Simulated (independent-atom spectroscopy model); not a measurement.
X-ray reflectivity of Rh / ZnSe / Si

Model calculation of the specular X-ray reflectivity by Parratt recursion with Névot-Croce roughness and Henke factors; no beam divergence or background; θ is the grazing angle of incidence, not 2θ. Photon energy 8047.8 eV; layers from the top.

```
layer  density (g/cm³)  thickness (nm)  roughness of its top (nm)
   Rh            10.58            17.7                       0.12
 ZnSe             4.64            13.2                       0.85
   Si             2.33       substrate                       0.34
```

(θ (°), log₁₀ R): (0.080, -0.01), (0.110, -0.02), (0.140, -0.02), (0.170, -0.03), (0.200, -0.04), (0.230, -0.04), (0.260, -0.05), (0.290, -0.06), (0.320, -0.07), (0.350, -0.09), (0.380, -0.12), (0.410, -0.17), (0.440, -0.27), (0.470, -0.56), (0.500, -1.16), (0.530, -1.12), (0.560, -1.08), (0.590, -1.19), (0.620, -1.41), (0.650, -1.81), (0.680, -2.17), (0.710, -1.83), (0.740, -1.66), (0.770, -1.73), (0.800, -1.99), (0.830, -2.31), (0.860, -2.44), (0.890, -2.46), (0.920, -2.45), (0.950, -2.34), (0.980, -2.26), (1.010, -2.33), (1.040, -2.60), (1.070, -2.98), (1.100, -2.95), (1.130, -2.76), (1.160, -2.73), (1.190, -2.81), (1.220, -2.85), (1.250, -2.86)

The reflectivity stays below one half from 0.47° on. Away from its ends the grid shows 4 minima deeper than 0.02 in log₁₀ R, and log₁₀ R is -2.9 at 1.25°.
